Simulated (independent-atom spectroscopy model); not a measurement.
X-ray reflectivity of SrTiO₃ / GaN

Calculated: specular X-ray reflectivity by Parratt recursion with Névot-Croce roughness and Henke factors; no beam divergence or background; θ is the grazing angle of incidence, not 2θ. Photon energy 17479.3 eV; layers from the top.

```csv
layer,density (g/cm³),thickness (nm),roughness of its top (nm)
SrTiO₃,4.85,14.1,0.66
GaN,6.15,substrate,0.31
```

(θ (°), log₁₀ R): (0.080, -0.03), (0.110, -0.05), (0.140, -0.13), (0.170, -1.29), (0.200, -1.31), (0.230, -1.93), (0.260, -2.63), (0.290, -2.42), (0.320, -2.45), (0.350, -2.84), (0.380, -3.49), (0.410, -3.40), (0.440, -3.23), (0.470, -3.40), (0.500, -3.94), (0.530, -4.44), (0.560, -4.02), (0.590, -3.94), (0.620, -4.23), (0.650, -5.02), (0.680, -5.07), (0.710, -4.60), (0.740, -4.61), (0.770, -5.04), (0.800, -6.48), (0.830, -5.52), (0.860, -5.15), (0.890, -5.26), (0.920, -5.84), (0.950, -7.31), (0.980, -5.90), (1.010, -5.69), (1.040, -5.88), (1.070, -6.51), (1.100, -6.81), (1.130, -6.29), (1.160, -6.21), (1.190, -6.44), (1.220, -6.90), (1.250, -6.89)

The reflectivity stays below one half from 0.17° on. Away from its ends the grid shows 7 minima deeper than 0.02 in log₁₀ R, and log₁₀ R is -6.9 at 1.25°.
